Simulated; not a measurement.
Is this InGaO stable against decomposition?

All numbers below come from an electronic-structure code, DFT PBE, scalar-relativistic, plane waves, PAW. Settings: cutoff 420 eV, Γ-centred meshes spaced at most about 0.3 Å⁻¹, and about 0.25 Å⁻¹ or finer for metals (2π included), Gaussian smearing. No spin polarisation.

Energies over the elements count from the elements' standard structures at the same level (O₂ as a molecule), with no fitted energy shifts.

All energies are static (0 K, no zero-point motion). No dispersion correction is applied, so the spacing and binding between layers, chains or molecules are poorly described (InGaO P6_3/mmc).

The competitors are the elements and 11 reference phases of this chemical system (from databases or known types, among them Ga2O, Ga2O3, GaO, In2O, In2O3, In3Ga, InGa, InGa3), relaxed at the same level; other known phases may be missing.

The candidate was reached from: DyCuSi type (P6_3/mmc).

```cif
data_structure
_symmetry_space_group_name_H-M 'P6_3/mmc'
_symmetry_Int_Tables_number 194
_cell_length_a 3.3849
_cell_length_b 3.3849
_cell_length_c 11.8942
_cell_angle_alpha 90.000
_cell_angle_beta 90.000
_cell_angle_gamma 120.000
_cell_volume 118.02
loop_
_atom_site_label
_atom_site_type_symbol
_atom_site_symmetry_multiplicity
_atom_site_Wyckoff_symbol
_atom_site_fract_x
_atom_site_fract_y
_atom_site_fract_z
_atom_site_occupancy
In1 In 2 a 0.00000 0.00000 0.00000 1
Ga1 Ga 2 d 0.33333 0.66667 0.75000 1
O1 O 2 c 0.33333 0.66667 0.25000 1
```

Question: Where does it stand against these competitors?

Answer: Not stable. Its formation energy is -0.569 eV/atom. The lowest competing mixture at this composition is this:

| phase | space group | source | share of atoms | ΔE_f (eV/atom) |
| --- | --- | --- | --- | --- |
| In | - | element | 0.3333 | -0.0017 |
| Ga | - | element | 0.1111 | -0.0013 |
| Ga2O3 | C2/m (No. 12) | Materials Project | 0.5556 | -1.823 |

The lowest database cells of In (-0.0017) and Ga (-0.0013) lie slightly below the reference, hence the non-zero entries.

The mixture lies at -1.014 eV/atom, and the candidate lies 0.45 eV/atom above it (0.44 eV/atom from unrounded values). The candidate matches no cell in the subsets of the Crystallography Open Database and the Materials Project at hand. The margin is far too high for a likely synthesis.
